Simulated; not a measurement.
Input:

GaN:
```xyz
2
Lattice="0.0000 2.2490 2.2490 2.2490 0.0000 2.2490 2.2490 2.2490 0.0000" Properties=species:S:1:pos:R:3 pbc="T T T"
N      3.3735     3.3735     3.3735
Ga     0.0000     0.0000     0.0000
```

This is the HSE06-relaxed structure.

Q: All from HSE06 (plane waves, PAW), unless another level is named. Give the Bader charges.

A: N -1.66, Ga +1.66 e.

Space group F-43m (zinc blende). The cell was relaxed with HSE06 under the symmetry of its start.

Potentials: the later of the program's two PAW sets.
